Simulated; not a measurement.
# Stress against strain in Bi

```xyz
2
Lattice="3.3363 -3.0554 0.0000 3.3363 3.0554 0.0000 -1.1510 0.0000 3.0929" Properties=species:S:1:pos:R:3 pbc="T T T"
Bi    1.5087    0.0000    0.4608
Bi    4.0129    0.0000    2.6321
```

Atom numbers follow the list: Bi1, Bi2.

Conventional cell: a = 6.673 Å, b = 6.111 Å, c = 3.300 Å, α = 90.00°, β = 110.41°, γ = 90.00°. Bi (atom 1) is surrounded by 6 Bi at 3.15 to 3.31 Å.

Structure: COD 8100521, as refined from experiment and not relaxed.

No spin–orbit coupling, which matters for the heavy atoms here.

Theory: DFT, PBEsol, all-electron LAPW, scalar-relativistic.

Numerical set-up: a Γ-centred 8×8×11 k mesh, Fermi–Dirac smearing of 0.05 eV, basis error target 0.25 meV/atom, no spin polarisation.

The strain is applied along the Cartesian axes of the cell as listed (the other components stay zero). Fractional coordinates are held (clamped ions).

σ is the change of stress from the unstrained cell, whose pressure is 1.22 GPa (positive in compression); in σ tension is positive, so slopes are stress–strain coefficients at that pressure. In a metal the k mesh adds noise.

Only quantities that a quadratic follows smoothly over the whole series are listed; rougher ones are left out.

```
εxx = εyy  σzz (GPa)  σxx (GPa)
  -0.0300      -2.97      -4.89
  -0.0200      -1.92      -3.10
   0.0000       0.00       0.00
   0.0100       0.84       1.31
   0.0200       1.67       2.45
   0.0300       2.46       3.45
```

Q: Fit the series and read off the stiffness at zero strain.

A: Least-squares fits y = p0 + p1 x + p2 x² to the rows give σzz (GPa): p1 = 90.2, p2 = -270; σxx (GPa): p1 = 139, p2 = -800. So C13 + C23 = 90 GPa and C11 + C12 = 139 GPa, for these axes.

Q: One run, at εxx = εyy = -0.0100, is withheld. Predict its row.

A: The fits give -0.95, -1.47; the run gave -0.90, -1.49.

Run times: 7 timed runs behind this (inputs of 2 atoms) took 1.8 to 2.8 min of wall time each (median 1.9 min), on one thread of Arm Neoverse V1. Launch command: `dft run input.yaml --threads 1 --pin off --max-ram 3072MiB --backend cpu --events-out ev --progress --plain --runs-dir out`. The hosts were shared with other jobs. The program was a development build.
